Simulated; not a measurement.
AlN in space group P6_3mc (No. 186; Al on 2a, Al on 2b, N on 2a, N on 2b) under volume change, HSE06 (plane waves, PAW), shape and atoms relaxed at each volume.

```
V (Å³/atom)  E − E(relaxed) (meV/atom)  P (GPa)  gap on the k-mesh (eV)
-----------  -------------------------  -------  ----------------------
9.454                             64.6    23.88                    5.45
9.766                             27.2    14.73                    5.41
10.077                             6.4     6.82                    5.36
10.389                             0.0    -0.03                    5.31
10.701                             6.0    -5.95                    5.26
11.012                            22.7   -11.09                    5.05
11.324                            48.7   -15.52                    4.79
```

What does a third-order Birch–Murnaghan fit give for V₀, B₀ and B′?

V₀ = 10.39 Å³/atom, B₀ = 212 GPa, B′ = 3.8.

Does one linear coefficient describe how the gap responds to volume over this range?

No. The gap on this mesh falls slowly as the cell grows up to 10.701 Å³/atom and several times faster beyond it, so a straight line through all seven points would overstate the response near equilibrium.

A made-up cell: these elements were put on the sites of a structure type. Its sites differ from those of the usual phase in this space group: another stacking or structure type. The cell was relaxed with HSE06 under the symmetry of its start; whether a distortion lowers the energy is not shown.

Potentials: the later of the program's two PAW sets.
